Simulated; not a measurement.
YAl₃Ni₂: reading a single point

```
Y Ni Al
1.0
     5.24901    0.00000    0.00000
    -2.62450    4.54578    0.00000
     0.00000    0.00000    4.08257
Y Ni Al
1 2 3
Direct
  0.00000 0.00000 0.00000
  0.33330 0.66670 0.00000
  0.66660 0.33330 0.00000
  0.50000 0.00000 0.50000
  0.50000 0.50000 0.50000
  0.00000 0.50000 0.50000
```

The numbers come from plane-wave PAW DFT: PBE, no spin polarisation, 420 eV, 8×8×8 Γ-centred k points, fermi-dirac occupations (width 0.1 eV). Nothing was relaxed.

Task: Give the Bader charges.

Result: Bader charges in e: Y +1.56, Al +0.64, Ni -1.74. In the mean Y gives up most and Ni takes most.

Task: Is there a gap?

Result: It is a metal, with about 3.1 states/eV a cell as the mean within 0.25 eV of the Fermi level, mostly Ni d (39 %), Al p (34 %) and Y d (20 %).

Task: Is it stable against the elements?

Result: -0.64 eV an atom against the elements' usual phases (free molecules for gases, crystals otherwise, with no correction for O₂ or N₂), so it is bound against them; other compounds may still compete. Relaxing would lower it.

Task: What does the stress say?

Result: The pressure is -1.9 GPa (compression positive), so with the atoms held at these fractions the cell would first shrink. The principal stresses -5.0, -0.3, -0.3 GPa differ, so its shape would change too.

Origin: a known structure type with other elements, at an estimated volume, so it need not be a known compound. Caveats: no spin polarisation, so a magnetic state may lie lower.

The run behind this (6 atoms in its input) took 62 s (wall time) on one thread (processor not recorded). The program was a development build.
